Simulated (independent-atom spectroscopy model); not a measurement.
Line intensities are computed for a thin foil, without absorption or detector efficiency. Only a fixed set of main lines is modelled (Kα, Kβ; from Sc Lℓ, Lη, Lα, Lβ1-4,6,15, Lγ1-3; from Gd Mα and Mβ, which are rough), and Siegbahn partners within 80 eV are merged at their weighted mean. Lines under 0.5 % are left out. Conditions: 300 keV beam, spectrum up to 20 keV.

Question: Every element of the compound shows at least one peak. Which elements are present, and in what ratio?

```
energy (keV)  relative intensity
       0.525                30.7
       2.347               100.0
       2.444                51.8
       9.184                 3.5
      10.450                 6.7
      10.551                58.9
      11.349                0.62
      12.142                0.85
      12.307                 3.0
      12.614                22.9
      12.620                12.6
      12.794                 3.2
      14.765                 4.7
      15.097                0.77
      15.216                0.91
```

In this model the signal per atom, relative to the largest, is 0.307 for the peak at 0.525, 1.00 for the peak at 2.347.

Answer: PbO. Assignments: 0.525 O Kα1,2, 2.347 Pb Mα1,2, 2.444 Pb Mβ, 9.184 Pb Lℓ, 10.450 Pb Lα2, 10.551 Pb Lα1, 11.349 Pb Lη, 12.142 Pb Lβ6, 12.307 Pb Lβ4, 12.614 Pb Lβ1, 12.620 Pb Lβ2,15, 12.794 Pb Lβ3, 14.765 Pb Lγ1, 15.097 Pb Lγ2, 15.216 Pb Lγ3. Intensity over signal per atom gives O 30.7/0.307 ≈ 100, Pb 100.0/1.00 ≈ 100, in the ratio 1 : 1.
